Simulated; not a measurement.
# Sn2Bi2O: balancing the decomposition

Computed with an electronic-structure code, DFT PBE, scalar-relativistic, plane waves, PAW. Settings: cutoff 420 eV, Γ-centred meshes spaced at most about 0.3 Å⁻¹, and about 0.25 Å⁻¹ or finer for metals (2π included), Gaussian smearing. No spin polarisation.

Formation energies are uncorrected and refer to the elements' standard structures at the same level (O₂ as a molecule). The references include grey tin.

These are static total energies at zero pressure. No dispersion correction is applied, so the spacing and binding between layers, chains or molecules are poorly described (SnO P4/nmm). Spin–orbit coupling, which can matter for Bi, is left out.

A trial structure of Sn2Bi2O (reached from: random cell; relaxed: space group P-3m1 (No. 164), a = 4.216 Å, c = 8.389 Å) has a formation energy of -0.006 eV/atom. At its composition the lowest mixture among the elements and 15 reference phases computed alike (others may be missing) consists of these:

| phase | source | ΔE_f (eV/atom) |
| --- | --- | --- |
| Sn (solid) | element | 0.000 |
| Bi (solid) | element | -0.002 |
| SnO (P4/nmm) | COD | -1.261 |

The lowest database cell of Bi (-0.002) lies slightly below the reference, hence the non-zero entry.

Question: Write the balanced decomposition and find its energy per atom, per formula unit and per mole of formula units.

Answer: Balancing Sn, Bi and O gives Sn2Bi2O → Sn + 2 Bi + SnO. The left side holds 5 atoms, and the products take 1/5 (Sn), 2/5 (Bi) and 2/5 (SnO) of them. The mixture therefore lies at 1/5 × (0.000) + 2/5 × (-0.002) + 2/5 × (-1.261) = -0.505 eV/atom. The reaction energy is -0.505 − (-0.006) = -0.499 eV/atom. Times 5 atoms that is -2.495 eV per Sn2Bi2O, and times 96.485 it is -241 kJ per mole of Sn2Bi2O. Decomposition is downhill, so the trial structure is unstable against this mixture.
